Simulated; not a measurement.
Input:

K$_{2}$NaCuF$_{6}$:
```yaml
crystal:
  lattice:
    - [0.00000, 4.09344, 4.09344]
    - [4.09344, 0.00000, 4.09344]
    - [4.09344, 4.09344, 0.00000]
  atoms:
    - { symbol: K, position: [0.25000, 0.25000, 0.25000] }
    - { symbol: K, position: [0.75000, 0.75000, 0.75000] }
    - { symbol: Na, position: [0.50000, 0.50000, 0.50000] }
    - { symbol: Cu, position: [0.00000, 0.00000, 0.00000] }
    - { symbol: F, position: [0.76948, 0.23052, 0.76948] }
    - { symbol: F, position: [0.23052, 0.76948, 0.23052] }
    - { symbol: F, position: [0.76948, 0.23052, 0.23052] }
    - { symbol: F, position: [0.23052, 0.76948, 0.76948] }
    - { symbol: F, position: [0.76948, 0.76948, 0.23052] }
    - { symbol: F, position: [0.23052, 0.23052, 0.76948] }
```

This is the r²SCAN-relaxed structure. The run started spin-polarised and ended ferromagnetic.

Task: All from r²SCAN in a plane-wave PAW code, unless another level is named. Give the electron effective mass.

Result: 1.8, 2.6, 2.6 mₑ (principal values).

Task: What about the band gap?

Result: 2.03 eV (smallest direct gap 2.03 eV), from a spin-up valence edge to a spin-down conduction edge.

Task: Predict the hole effective mass, band 1 of 2 at the edge.

Result: 15 along [110], 7.7 along [111] (mₑ).

Task: And the weight of the conduction-edge state by species (Voronoi cells)?

Result: Cu 64 %, F 33 %, Na 3 %.

Task: And the conduction-band minimum?

Result: at X (3 equivalent valleys).

Task: And the weight of the valence-edge state by species (Voronoi cells)?

Result: F 66 %, Cu 33 %.

Space group Fm-3m. The workflow started from a Materials Project entry (that database holds measured and hypothetical structures alike); the Crystallography Open Database copy checked does not list it. Its standing as an ambient phase is unchecked. The r²SCAN relaxation kept the symmetry of its start; whether a distortion lowers the energy is not shown. The final state is ferromagnetic, chosen from 3 collinear starts compared on coarse meshes (the two antiferromagnetic ones came out marginally lower, which was counted as a tie, and ties went to the first), not a proven ground state. Other orbital occupations within this spin state were not tried. No Hubbard U is applied.

Potentials: the later of the program's two PAW sets.
